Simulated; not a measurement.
SiRu:
```
SiRu
1.0
    2.90971     0.00000     0.00000
    0.00000     2.90971     0.00000
    0.00000     0.00000     2.90971
Si Ru
1 1
Cartesian
  1.45485   1.45485   1.45485
  0.00000   0.00000   0.00000
```

Relaxed with PBEsol. Special points in fractions of this cell's reciprocal vectors: Γ (0.000, 0.000, 0.000); X (0.000, 0.500, 0.000); M (0.500, 0.500, 0.000); R (0.500, 0.500, 0.500).

Q: List the band energies nearest the Fermi level at these points for the unnamed program at the PBEsol with spin–orbit coupling level (PAW).

A: In eV from the Fermi level; about four levels below and three above (degenerate sets whole), none deeper than 8.9 eV; points with the same levels are listed once.

```json
[
 {"k": "Γ", "below": "-0.87 -0.87 -0.87 -0.87 -0.65 -0.65", "above": "2.58 2.58 2.84 2.84 2.84 2.84"},
 {"k": "X", "below": "-3.21 -3.21 -0.45 -0.45", "above": "1.30 1.30 5.49 5.49"},
 {"k": "M", "below": "-2.47 -2.47 -2.36 -2.36", "above": "0.79 0.79 3.50 3.50"},
 {"k": "R", "below": "-7.04 -7.04 -3.06 -3.06", "above": "0.90 0.90 0.90 0.90"}
]
```

Space group Pm-3m (CsCl type). The first step of the workflow began from a Materials Project structure, measured or hypothetical; the Crystallography Open Database copy checked does not list it. Whether it is the stable phase at ambient conditions was not checked. Symmetry was held in the PBEsol relaxation; its stability against distortions is not shown here. No spin polarisation was allowed.

Potentials: the earlier of the program's two PAW sets. The files were generated under PBE; for other functionals the program regenerates the frozen cores, and for LDA and PBEsol the local potential too.
